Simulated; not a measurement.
Ru$_{3}$W:
```yaml
crystal:
  lattice:
    - [3.81728, 0.00000, 0.00000]
    - [0.00000, 3.81728, 0.00000]
    - [0.00000, 0.00000, 3.81728]
  atoms:
    - { symbol: Ru, position: [0.00000, 0.50000, 0.50000] }
    - { symbol: Ru, position: [0.50000, 0.50000, 0.00000] }
    - { symbol: Ru, position: [0.50000, 0.00000, 0.50000] }
    - { symbol: W, position: [0.00000, 0.00000, 0.00000] }
```

This is the PBEsol-relaxed structure.

**Question.** All from plane-wave PAW PBEsol, unless another level is named. Give the density of states at the Fermi level.

**Answer.** 0.91 states/eV per atom (mean over ±0.08 eV).

**Question.** What about the formation energy from the elements (no fitted shifts)?

**Answer.** -0.026 eV/atom.

Space group Pm-3m (Cu3Au type). A made-up cell: these elements were put on the sites of a structure type; neither database checked (COD, Materials Project) lists it. Whether it is the stable phase at ambient conditions was not checked. Symmetry was held in the PBEsol relaxation; its stability against distortions is not shown here. The run is not spin-polarised. The references are the lowest solids computed at this level, not always the standard phases. Spin–orbit coupling is left out wherever it is not named.

Potentials: the earlier of the program's two PAW sets. The files were generated under PBE; for other functionals the program regenerates the frozen cores, and for LDA and PBEsol the local potential too.
